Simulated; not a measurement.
# ZrS4 and its competing phases

The calculation used DFT PBE, scalar-relativistic, plane waves, PAW. All cells share a 420 eV cutoff and Γ-centred k meshes spaced at most about 0.3 Å⁻¹ (about 0.25 or finer for metals, 2π included). No spin polarisation.

Formation energies are uncorrected and refer to the elements' standard structures at the same level.

All energies are static (0 K, no zero-point motion). Weakly bound directions are ill-defined at this level, which has no dispersion term (ZrS3 P2_1/m). The reference form of S is held partly by dispersion forces, which this level lacks.

The competitors are the elements and 7 reference phases of this chemical system (from databases or known types: Zr2S, Zr3S2, Zr3S4, Zr9S2, ZrS, ZrS2, ZrS3), relaxed at the same level; other known phases may be missing.

The candidate was reached from: random cell.

```
Zr S
1.0
     4.96046    0.00000    0.00000
     0.00000    4.96046    0.00000
     0.00000    0.00000    4.96046
Zr S
1 4
Direct
  0.50000 0.50000 0.50000
  0.00000 0.50000 0.50000
  0.50000 0.00000 0.50000
  0.50000 0.50000 0.00000
  0.00000 0.00000 0.00000
```

**Question.** Is it stable, and against what?

**Answer.** Not stable. Its formation energy is 0.063 eV/atom. The lowest competing mixture at this composition is this:

```json
{"phase": "S", "space group": "-", "source": "element", "share of atoms": "0.2000", "ΔE_f (eV/atom)": "-0.0011"}
{"phase": "ZrS3", "space group": "P2_1/m (No. 11)", "source": "Materials Project", "share of atoms": "0.8000", "ΔE_f (eV/atom)": "-1.236"}
```

The lowest database cell of S (-0.0011) lies slightly below the reference, hence the non-zero entry.

The mixture lies at -0.989 eV/atom, and the candidate lies 1.05 eV/atom above it. The candidate matches no cell in the subsets of the Crystallography Open Database and the Materials Project at hand. The margin is far too high for a likely synthesis. Shaken at random and relaxed again it fell by 0.78 eV/atom, so it probably isn't a firm minimum.
